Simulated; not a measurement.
The elements of this relaxed trial crystal are hidden behind letters.

```
lattice vectors (Å)
   4.4668    0.0000    0.0000
  -2.2334    3.8684    0.0000
   0.0000    0.0000    8.5031
fractional positions
X 0.3333 0.6667 0.7500
X 0.6667 0.3333 0.2500
Z 0.3333 0.6667 0.4215
Z 0.6667 0.3333 0.9215
Z 0.6667 0.3333 0.5785
Z 0.3333 0.6667 0.0785
Z 0.0000 0.0000 0.0000
Z 0.0000 0.0000 0.5000
```

Method: DFT PBE, scalar-relativistic, plane waves, PAW. Settings of the last relaxation (8-atom cell): 420 eV, 12×12×6 k points, Gaussian smearing of 0.10 eV, no spin polarisation.

```
Space group                                : P6_3/mmc (No. 194)
Conventional cell                          : a = 4.467 Å, c = 8.503 Å
Volume per atom                            : 18.37 Å³
Density                                    : 7.74 g/cm³
Energy over the elements                   : +0.10 eV/atom
Gap on the 12×12×6 mesh of the 8-atom cell : 0 eV (a metal)
```

Energies are uncorrected and count from the elements' standard states at the same level.

Question: X is an s-block element of period 3 and Z is a d-block element of period 5. Which elements are they?

Answer: X = Na, Z = Pd, so the formula is NaPd3. Density times volume gives a mean mass of 7.74 × 18.37/1.6605 = 85.6 u per atom, and this set has 85.6 u. Among the elements that the hints allow, noble gases aside, only these give it. Na is surrounded by 2 Pd at 2.79 Å, 6 Pd at 2.96 Å and 6 Pd at 3.34 Å; Pd on a site of symmetry 3m is surrounded by 3 Pd at 2.66 Å, 1 Na at 2.79 Å, 4 Pd at 2.90–2.92 Å and 3 Na at 2.96 Å; around Pd on a site of symmetry -3m lie 6 Pd at 2.66 Å and 6 Na at 3.34 Å.

A structure relaxed within its symmetry needn't be a true minimum.

Wall time of the runs with 8 atoms in the input, where recorded: PBE single point (2 runs), 1.2 to 5.3 s each; PBE cell relaxation, 13 s. They ran on 4 threads of Intel Xeon 6975P-C (Granite Rapids). Launch command: `dft run input.yaml --threads 4 --pin off --max-ram 8192MiB --backend cpu --events-out ev --progress --plain --runs-dir out`. Each time covers all that its run computed. The hosts were shared, and the program was a development build.
